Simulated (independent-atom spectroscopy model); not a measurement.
**X-ray reflectivity of ZrN / Ir / In₂O₃ / GaAs**

Model calculation of the specular X-ray reflectivity by Parratt recursion with Névot-Croce roughness and Henke factors; no beam divergence or background; θ is the grazing angle of incidence, not 2θ. Photon energy 8047.8 eV; layers from the top.

```tsv
layer	density (g/cm³)	thickness (nm)	roughness of its top (nm)
ZrN	6.13	13.3	0.59
Ir	22.18	52	0.48
In₂O₃	6.31	3.86	0.42
GaAs	5.32	substrate	0.45
```

(θ (°), log₁₀ R): (0.060, -0.01), (0.070, -0.01), (0.080, -0.01), (0.090, -0.01), (0.100, -0.01), (0.110, -0.01), (0.120, -0.02), (0.130, -0.02), (0.140, -0.02), (0.150, -0.02), (0.160, -0.02), (0.170, -0.02), (0.180, -0.03), (0.190, -0.03), (0.200, -0.03), (0.210, -0.03), (0.220, -0.04), (0.230, -0.04), (0.240, -0.04), (0.250, -0.05), (0.260, -0.05), (0.270, -0.05), (0.280, -0.06), (0.290, -0.06), (0.300, -0.07), (0.310, -0.08), (0.320, -0.09), (0.330, -0.10), (0.340, -0.11), (0.350, -0.13), (0.360, -0.15), (0.370, -0.18), (0.380, -0.22), (0.390, -0.28), (0.400, -0.34), (0.410, -0.42), (0.420, -0.47), (0.430, -0.46), (0.440, -0.41), (0.450, -0.35), (0.460, -0.30), (0.470, -0.26), (0.480, -0.23), (0.490, -0.22), (0.500, -0.22), (0.510, -0.22), (0.520, -0.23), (0.530, -0.24), (0.540, -0.27), (0.550, -0.30), (0.560, -0.35), (0.570, -0.41), (0.580, -0.49), (0.590, -0.59), (0.600, -0.71), (0.610, -0.83), (0.620, -0.94), (0.630, -1.03), (0.640, -1.10), (0.650, -1.14)

The reflectivity stays below one half from 0.55° on. Away from its ends the grid shows 1 minimum deeper than 0.02 in log₁₀ R, and log₁₀ R is -1.1 at 0.65°.
